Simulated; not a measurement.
GaP (zinc blende, F-43m), DFT-PBEsol with PAW potentials: ε∞ = 10.6, cell volume 40.22 Å³. Infrared-active transverse modes:

```json
[
 {"ω_TO (cm⁻¹)": "357.1", "oscillator strength S_xx (e²/amu)": "0.2076"}
]
```

Task: Compute the static dielectric constant.

Result: Each mode adds (4.921e7/V) S/ω²: 1.99. So ε0 = 12.6.

Task: What LO frequency does the Lyddane–Sachs–Teller relation give?

Result: ω_LO = ω_TO √(ε0/ε∞) = 389 cm⁻¹.

The cell was relaxed with PBEsol under the symmetry of its start. Spin–orbit coupling is left out wherever it is not named.

Potentials: the earlier of the program's two PAW sets. The files were generated under PBE; for other functionals the program regenerates the frozen cores, and for LDA and PBEsol the local potential too.
